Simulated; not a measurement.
# Trial structures of MgTeO₄

MgTeO₄ was placed in 8 structures, taken from a database of computed structures, borrowed from other compounds or built from prototypes, and relaxed with PBEsol and then r2SCAN+rVV10 in a plane-wave code, symmetry kept. Energies are static, from a final single point; gaps are the least over its mesh and special points. Computed values for non-magnetic cells; some structures come from databases, others from prototypes and may be hypothetical.

```
                        start  ends in  volume (Å³/atom)  energy, r2SCAN+rVV10 (meV/atom)  gap, r2SCAN+rVV10 (eV)    shaken (PBEsol)
           BPS4 type (No. 23)    I-42m             13.73                              429                    2.14      falls 301 meV
        NaHoF4 type (No. 123)   P4/mmm             10.06                              458                   metal      falls 358 meV
           VBO4 type (No. 82)      I-4             20.79                              321                    3.75  returns (6 atoms)
database cell P2/c (12 atoms)     P2/c             10.89                                0                    2.51         not tested
         AlSbO4 type (No. 65)     Cmmm             11.00                               23                    1.65  returns (6 atoms)
           BPO4 type (No. 82)      I-4             20.77                              321                    3.75  returns (6 atoms)
        BaSrI4 type (No. 166)     R-3m             10.33                              349                    1.36  returns (6 atoms)
          InPS4 type (No. 82)      I-4             20.79                              321                    3.75  returns (6 atoms)
```
Energies count from the lowest cell; the last column tells what a randomly displaced small cell does when relaxed without symmetry, which tests only the distortions that fit it.

Of the symmetric cells the lowest is the one started from database cell P2/c (12 atoms), which ends in P2/c (No. 13), 23 meV an atom below the next (AlSbO4 type (No. 65)). Other structures, not tried here, could lie lower.

The start from VBO4 type (No. 82), BPO4 type (No. 82) relaxes into the same structure as InPS4 type (No. 82). The falls are PBEsol's, in meV an atom on the shaken cell's own mesh; a cell that falls isn't a minimum, and its place in the table may change once it distorts.

The cells in order of energy (the first three):
- database cell P2/c (12 atoms): P2/c, 10.89 Å³ an atom. Around Mg lie 6 O at 2.02–2.12 Å; around Te lie 6 O at 1.84–2.02 Å; around O lie 1 Te at 1.84 Å and 2 Mg at 2.02–2.08 Å; around O lie 2 Te at 1.97–2.02 Å and 1 Mg at 2.12 Å.
- AlSbO4 type (No. 65): Cmmm, 11.00 Å³ an atom. Around Mg lie 6 O at 2.02–2.13 Å; around Te lie 6 O at 1.85–1.99 Å; around O lie 1 Te at 1.85 Å and 2 Mg at 2.02 Å; around O lie 2 Te at 1.99 Å and 1 Mg at 2.13 Å.
- InPS4 type (No. 82): I-4, 20.79 Å³ an atom. Mg has 4 O at 1.94 Å; Te has 4 O at 1.81 Å; O has 1 Te at 1.81 Å and 1 Mg at 1.94 Å.

The lowest symmetric cell:
```
CELL_PARAMETERS angstrom
4.67055 0.00000 0.00660
0.00000 5.57948 0.00000
-0.26505 0.00000 5.01648
ATOMIC_POSITIONS crystal
Mg 0.00000 0.15351 0.75000
Mg 0.00000 0.84649 0.25000
Te 0.50000 0.66708 0.75000
Te 0.50000 0.33292 0.25000
O 0.23999 0.12164 0.09411
O 0.76001 0.87836 0.90589
O 0.76001 0.12164 0.40589
O 0.23999 0.87836 0.59411
O 0.28059 0.39526 0.56709
O 0.71941 0.60474 0.43291
O 0.71941 0.39526 0.93291
O 0.28059 0.60474 0.06709
```

Spin-orbit coupling is left out, which matters wherever the heavy atoms make up the band edges.

Wall time of the runs with 6 to 12 atoms in the input: r2SCAN+rVV10 single point (8 runs), 15 to 46 s each; PBEsol relaxation (15 runs), 12 s to 6.2 min each; r2SCAN+rVV10 relaxation (8 runs), 38 s to 2.8 min each. They ran on 2 to 4 threads of various AMD EPYC, Arm Neoverse and Intel Xeon processors. Launch command of the longest: `dft run input.yaml --threads 2 --pin off --max-ram 2211MiB --backend cpu --events-out ev --progress --plain --runs-dir out`. Each time covers all that its run computed. The hosts were shared, and the program was a development build.
